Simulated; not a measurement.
An input:

Input:
```yaml
crystal:
  lattice:
    - [3.1153247205, 0.0, 0.0]
    - [-1.5576623602, 2.697950349, 0.0]
    - [0.0, 0.0, 37.0]
  periodic: [true, true, false]
  atoms:
    - { symbol: O, position: [0.0, 0.0, 0.4310529897] }
    - { symbol: Ti, position: [0.3333333333, 0.6666666667, 0.4540319806] }
    - { symbol: C, position: [0.6666666667, 0.3333333333, 0.489981014] }
    - { symbol: Ti, position: [0.0, 0.0, 0.5209090814] }
    - { symbol: Se, position: [0.3333333333, 0.6666666667, 0.5689470103] }
kpoints:
  mp_grid: { grid: [24, 24, 1] }
hamiltonian:
  xc: r2scan
  dispersion: d4
  pseudopotentials: { kind: paw }
scf:
  occupations: { method: gaussian, width: 0.05 }
relax:
  f_tol: 0.002
  max_steps: 80
  cell: { stress_2d_tol: 0.01 }
output:
  eigenvalues: true
```

Problem. How many symmetry operations and irreducible k-points will the run report?

Solution. 6 operations, 61 of 576 k-points.

Problem. With a cutoff of 500 eV, how many plane waves at Γ?

Solution. 7911.

It took very roughly 8 core-minutes on shared server cores.

Space group P3m1 (Janus MXene-type). The layer was typed in or built on a layer type; whether it exists free-standing was not checked. The r²SCAN+D4 relaxation kept the symmetry of its start; its stability against distortions is not shown here. The run is not spin-polarised.

Potentials: the later of the program's two PAW sets.

The program is a plane-wave DFT code.
